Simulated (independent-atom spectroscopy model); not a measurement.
X-ray reflectivity of ZrO₂ / TiSi₂ / BN / Si

Calculated: specular X-ray reflectivity by Parratt recursion with Névot-Croce roughness and Henke factors; no beam divergence or background; θ is the grazing angle of incidence, not 2θ. Photon energy 8047.8 eV; layers from the top.

```csv
layer,density (g/cm³),thickness (nm),roughness of its top (nm)
ZrO₂,5.41,4.4,0.97
TiSi₂,3.89,43.7,0.72
BN,2.06,11.6,0.12
Si,2.33,substrate,0.72
```

(θ (°), log₁₀ R): (0.070, -0.01), (0.090, -0.01), (0.110, -0.02), (0.130, -0.02), (0.150, -0.02), (0.170, -0.03), (0.190, -0.03), (0.210, -0.04), (0.230, -0.05), (0.250, -0.07), (0.270, -0.11), (0.290, -0.36), (0.310, -0.49), (0.330, -0.93), (0.350, -0.88), (0.370, -0.95), (0.390, -1.38), (0.410, -1.27), (0.430, -1.24), (0.450, -1.54), (0.470, -1.78), (0.490, -1.58), (0.510, -1.60), (0.530, -1.98), (0.550, -2.17), (0.570, -1.87), (0.590, -1.92), (0.610, -2.38), (0.630, -2.56), (0.650, -2.21), (0.670, -2.25), (0.690, -2.70), (0.710, -3.02), (0.730, -2.65), (0.750, -2.60), (0.770, -2.91), (0.790, -3.52), (0.810, -3.24), (0.830, -2.97), (0.850, -3.09), (0.870, -3.78), (0.890, -4.08), (0.910, -3.34), (0.930, -3.31), (0.950, -3.85), (0.970, -4.96), (0.990, -3.70), (1.010, -3.58), (1.030, -4.01), (1.050, -5.17)

The reflectivity stays below one half from 0.29° on. Away from its ends the grid shows 9 minima deeper than 0.02 in log₁₀ R, and log₁₀ R is -5.2 at 1.05°. Above the critical angle this step would barely resolve the fastest fringes.
